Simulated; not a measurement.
Problem. Co (fcc (Cu type), Fm-3m) is relaxed with the unnamed program at the r²SCAN+D4 level (PAW). What lattice parameters of the conventional cell result?

Solution. a = 3.502 Å.

This is a known high-temperature phase of the composition, computed here at zero pressure and temperature. The cell was relaxed with r²SCAN+D4 under the symmetry of its start; its stability against distortions is not shown here. Magnetic state: ferromagnetic, chosen from 3 collinear starts compared on coarse meshes (ties went to the first, and starts can fall back to one state), not a proven ground state. Other orbital occupations within this spin state were not tried. The pairwise dispersion correction was not fitted to metals.

Potentials: the earlier of the program's two PAW sets.
